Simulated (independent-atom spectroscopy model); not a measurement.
Na₃MoF₆: ion backscattering

Material: Na₃MoF₆, density 3.019 g/cm³ (from a DFT-relaxed cell). Calculated for a thin film: kinematic factor at the mean atomic weight, Rutherford cross section in the laboratory frame with L'Ecuyer screening, area = atoms × cross section. Energy loss, isotope splitting and nuclear resonances are left out, resolution is ideal, and atoms about as light as the ion give no peak.

Conditions: 2.3 MeV ⁴He ions, scattering angle 150°.

```
energy (keV)  assignment  relative intensity  kinematic factor  cross section (b/sr)
        1035           F                25.7            0.4498                0.0842
        1193          Na                19.7            0.5185                 0.129
        1968          Mo               100.0            0.8557                  1.97
```
